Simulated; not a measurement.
CaSe:
```
CELL_PARAMETERS angstrom
      4.12050     0.00000     0.00000
      0.00000     4.12050     0.00000
      0.00000     0.00000    33.00000
ATOMIC_POSITIONS crystal
  Ca 0.00000 0.50000 0.45851
  Se 0.50000 0.00000 0.45204
  Se 0.00000 0.50000 0.54796
  Ca 0.50000 0.00000 0.54149
```
The layer is periodic in x and y and isolated along z.

Relaxed with PBE.

**Question.** All from PBE (plane waves, PAW), unless another level is named. Give the electron effective mass with spin–orbit coupling, in the valley at Γ.

**Answer.** 0.29 mₑ.

**Question.** And the hole effective masses without spin–orbit coupling, along x (Γ–X), of the two bands that meet at Γ?

**Answer.** band 1: 0.86 mₑ; band 2: 0.23 mₑ.

**Question.** Give the ionisation potential (Kohn–Sham).

**Answer.** 4.93 eV.

Space group P4/nmm (square). The layer was typed in or built on a layer type; whether it exists free-standing was not checked. The cell was relaxed with PBE under the symmetry of its start; whether a distortion lowers the energy is not shown. Spin–orbit coupling is left out wherever it is not named.

Potentials: the later of the program's two PAW sets.

Edges and masses are those of Kohn–Sham bands, whose gap is no quasiparticle gap.
